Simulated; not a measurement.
LaN (rock salt)

```yaml
crystal:
  lattice:
    - [0.00000, 2.62571, 2.62571]
    - [2.62571, 0.00000, 2.62571]
    - [2.62571, 2.62571, 0.00000]
  atoms:
    - { symbol: La, position: [0.50000, 0.50000, 0.50000] }
    - { symbol: N, position: [0.00000, 0.00000, 0.00000] }
```

The slice is a {111} plane (indices of the conventional cell) through the point (0.000, 0.000, 0.000) (fractional), spanned by u = [100] and v = [-1 2 0] in vectors of this cell: u (3.71 Å) and v (6.43 Å, at 90° to u). It covers one period; positions are fractions (u, v).

The numbers are results of PBEsol (plane waves to 420 eV, PAW, scalar-relativistic), not measurements. k mesh 15×15×15. Near the nuclei the fields are pseudised (PAW); where an atom keeps semicore shells as valence, they peak there. At this level the bands of LaN touch or barely overlap. LaN is run without spin polarisation. LaN was relaxed with its symmetry unable to fall. The relaxation of LaN began in P3_121 and ended in this group.

**Question.** Predict the map of the electrostatic potential energy of an electron, from the cell's mean on the slice.

**Answer.** 
```
|xxxxxxxxxx99775544557799xxxxxxxx|
|xxxxxxxx998866443344668899xxxxxx|
|xxxxxxxx997744221122447799xxxxxx|
|xxxx99998866331100113366889988xx|
|99999988664422000000224477889999|
|77777766554422111111224455667777|
|33444455555544443344445555554444|
|11112244556677777777776655442211|
|00002244668899999999998877442200|
|00113366889999xxxxxx889988663311|
|1122447799xxxxxxxxxxxxxx99774422|
|3344668899xxxxxxxxxxxxxx99886644|
|44557799xxxxxxxxxxxxxxxxxx997755|
|55668899xxxxxxxxxxxxxxxxxx998866|
|44557799xxxxxxxxxxxxxxxxxx997755|
|3344668899xxxxxxxxxxxxxx99886644|
|1122447799xxxxxxxxxxxxxx99774422|
|00113366889988xxxxxx999988663311|
|00002244778899999999998866442200|
|11112244556677777777776655442211|
|33444455555544443344445555554444|
|77777766554422111111224455667777|
|99999988774422000000224466889999|
|xxxx88998866331100113366889999xx|
|xxxxxxxx997744221122447799xxxxxx|
|xxxxxxxx998866443344668899xxxxxx|
|xxxxxxxxxx99775544557799xxxxxxxx|
|xxxxxxxxxx99886655668899xxxxxxxx|
```
Scale: ten equal steps from 5.15 (start of '0') to 9.22 (end of '9'), in the order '0123456789'. Values: electrostatic potential energy of an electron, from the cell's mean, in eV. The map has 16 points along u (two characters each, u = 0 at the left) and 28 along v (v = 0 in the bottom row). Points within 1 Å of a nucleus are blanked (x), as the pseudised field means little there. The zero, the cell's mean, hangs on the PAW cores.
